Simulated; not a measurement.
**NaTl-type PaTl**

Method: PBEsol, scalar-relativistic; collinear spin; PAW, 420 eV, Γ-centred 8×8×8 mesh, 0.05 eV Gaussian smearing. The datasets are the program's generated set soft_2.

```cif
data_structure
_symmetry_space_group_name_H-M 'P 1'
_symmetry_Int_Tables_number 1
_cell_length_a 5.2322
_cell_length_b 5.2322
_cell_length_c 5.2322
_cell_angle_alpha 60.000
_cell_angle_beta 60.000
_cell_angle_gamma 60.000
_cell_volume 101.29
loop_
_atom_site_label
_atom_site_type_symbol
_atom_site_fract_x
_atom_site_fract_y
_atom_site_fract_z
_atom_site_occupancy
Pa1 Pa 0.75000 0.75000 0.75000 1
Pa2 Pa 0.50000 0.50000 0.50000 1
Tl1 Tl 0.00000 0.00000 0.00000 1
Tl2 Tl 0.25000 0.25000 0.25000 1
```

This is a trial structure made by placing the elements on a prototype's sites, so it needn't be the stable form.

Magnetic state: ferromagnetic, site spin moments Pa 0.34 μB.

The cell is relaxed to zero pressure at this level.

Path: Γ–X–U | K–Γ–L–W–X, with Γ = (0.000, 0.000, 0.000), X = (0.500, 0.000, 0.500), U = (0.625, 0.250, 0.625), K = (0.375, 0.375, 0.750), L = (0.500, 0.500, 0.500), W = (0.500, 0.250, 0.750) in reciprocal vectors of the calculation's cell.

Question: Is it a metal or an insulator, and if it has a gap, where are the band edges on this path?

Answer: A metal: bands cross the Fermi level.

Bands as a text map, energy in eV from the Fermi level (dashes), each leg drawn with the same width, + spin up, o spin down, # both:
```
  1.79 |ooo#oooooo######ooo+#ooooo+  +o   o#######++#ooo
  1.61 |++++######o########o#++++#oooo#oo####+++++#oo###
  1.43 |oooo#################ooooo#########++      +++##
  1.25 |++####++####+++++####+++++#########oooo  ooooo++
  1.07 |oo#+++o o###o###o###oooooo#++#++++############  
  0.89 |+++ o +#############+++++++oo     ####+++++#####
  0.71 |   o+ o+++++++++o###       +#ooo####++       +++
  0.54 |oo##oo+     oooo##+#oooooooo#####++##o          
  0.36 |####++ooooo#++++## ##########+####o#o##ooooooooo
  0.18 |++++oo+######ooo##o###+++++++o++++#++###########
  0.00 |o-o-+#o#############++-o--#--+----+oo##++++#####
 -0.18 |  + o+#+++######o## o#o o +o  ooooo## #ooo#+++++
 -0.36 |+# ####     ++++#+#o+#+++oo+  +++++##o++++      
 -0.54 |o#o#++       ooo#o #  ooo#+ o     o+++          
 -0.71 |+++        oo#++ +o# o++++  +o   o+ ooooooo     
 -0.89 |  o #   ooo#++    ++o+       +###+o#+++++++oooo 
 -1.07 |  +    #++++        +            o+        ++++#
 -1.25 |   #                 #   #o     o+              
 -1.43 |   o                      +   ##+               
 -1.61 |  ### #                    o o                  
 -1.79 | ## o#o              o# #  +o+                  
 -1.96 |#+  +++###o          +###   +                ###
 -2.14 |         ++#        #    #                 o#   
 -2.32 |           +#o       #    #           oooo#+    
 -2.50 |             ###           #        o##+++      
 -2.68 |              ###  o#       ##ooooo#+o          
 -2.86 |                oo #          +++#+  +          
 -3.04 |                ++#+             +o #           
        Γ      X      UK       Γ       L       W       X
```

 Spin–orbit coupling, which matters for such heavy elements, is left out. The run wasn't fully tested for a lower electronic state. Site moments are of spin, integrated over atomic spheres. Only parallel moments were tried, so the real magnetic order may be another.

The run behind this (4 atoms in its input, 2 SCF iterations) took 16 s of wall time on 4 threads (processor not recorded). The program was a development build.
